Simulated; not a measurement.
Level of theory: DFT, LDA, scalar-relativistic, collinear spin; plane waves to 420 eV with PAW datasets, 10×10×10 k-mesh, Gaussian smearing of 0.05 eV; PAW files: the program's generated set soft_2.

A crystal of composition XTe, relaxed at this level of theory, gives this pattern between 10° and 80°.

Cu Kα1 powder pattern (kinematic, no thermal factors).
| 2θ (°) | relative intensity |
| --- | --- |
| 22.20 | 6 |
| 27.20 | 11 |
| 30.15 | 100 |
| 40.01 | 47 |
| 45.29 | 11 |
| 46.13 | 32 |
| 46.23 | 3 |
| 51.76 | 4 |
| 54.37 | 2 |
| 56.10 | 18 |
| 60.38 | 1 |
| 62.68 | 13 |
| 66.63 | 22 |
| 67.36 | 1 |
| 68.24 | 10 |
| 74.00 | 2 |
| 75.47 | 15 |

Which lattice and cell does the pattern come from?

Trigonal, space group R-3m (No. 166), a = 3.933 Å, b = 3.933 Å, c = 12.005 Å, α = 90.00°, β = 90.00°, γ = 120.00°. The line positions fix the lattice at most, not the space group, and lines under 1 % of the strongest aren't listed; this is the group of the computed cell.

A compound XTe has these computed properties.

```json
{
 "Band gap": "zero (metallic)",
 "Density of states at the Fermi level": "about 2 states/(eV·atom)",
 "Magnetic state": "non-magnetic (the starting moments died out)",
 "Site spin moments": "none",
 "f electrons (orthogonalised atomic orbitals)": "X 1.91",
 "Formation energy from the elements (0 K, uncorrected)": "-0.59 eV/atom"
}
```

Sites: X on 3b, Te on 3a.

Which element is X?
A. Bi
B. Fr
C. Th
D. Pa

D. X is Pa, so the compound is PaTe.

This is a trial structure: such lanthanide and actinide compounds mostly take the rock-salt structure.

These numbers lack spin–orbit coupling. The run wasn't fully tested for a lower electronic state. The starting moments died out; a magnetic state reached from other starts isn't excluded.

Time and hardware: 5 of the runs behind this (inputs of 2 atoms) took 16 to 30 s of wall time each (median 22 s), on 4 threads (processor not recorded). Launch command: `dft run input.yaml --threads 4 --pin off --max-ram 4096MiB --backend cpu --events-out ev --progress --plain --runs-dir out`. The program was a development build.
